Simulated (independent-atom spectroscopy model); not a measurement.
# Nd₃AlFeS₇: X-ray fluorescence

Material: Nd₃AlFeS₇, density 4.718 g/cm³ (from a DFT-relaxed cell). Calculated with the Sherman equation for a thick sample under monochromatic light: primary fluorescence only, ideal detector. Only a fixed set of main lines is modelled (Kα, Kβ; from Sc Lℓ, Lη, Lα, Lβ1-4,6,15, Lγ1-3; from Gd Mα and Mβ, which are rough), and Siegbahn partners within 80 eV are merged at their weighted mean. Lines under 1 keV or 0.3 % are left out.

Input settings:

```yaml
task: "xrf"
elements: ["Nd", "Al", "Fe", "S"]
counts: [3, 1, 1, 7]
density: 4.718   # g/cm^3
photon_energy: 8.048   # keV
incidence_angle: 45   # deg
take_off_angle: 45   # deg
```

Conditions: 8.048 keV photons, incidence 45°, take-off 45° from the surface.

```
energy (keV)  assignment  relative intensity  depth (μm)
       2.307     S Kα1,2                 5.5        0.88
       2.464     S Kβ1,3                0.39         1.0
       4.633       Nd Lℓ                 3.4         2.3
       5.146       Nd Lη                 1.5         2.6
       5.228    Nd Lα1,2               100.0         2.7
       5.722      Nd Lβ1                60.6         3.0
       5.723      Nd Lβ4                 6.6         3.0
       5.829      Nd Lβ3                10.0         3.1
       5.893      Nd Lβ6                 1.1         3.1
       6.090   Nd Lβ2,15                19.6         3.2
       6.400    Fe Kα1,2                48.5         2.4
       6.604      Nd Lγ1                 8.7         2.5
       6.894    Nd Lγ2,3                 3.0         2.3
       7.058    Fe Kβ1,3                 6.5         2.4
```

The depth is the 1/e sampling depth of each line in this geometry.

No peak is listed for Al: its lines are not excited, lie outside the range or fall under the cut.
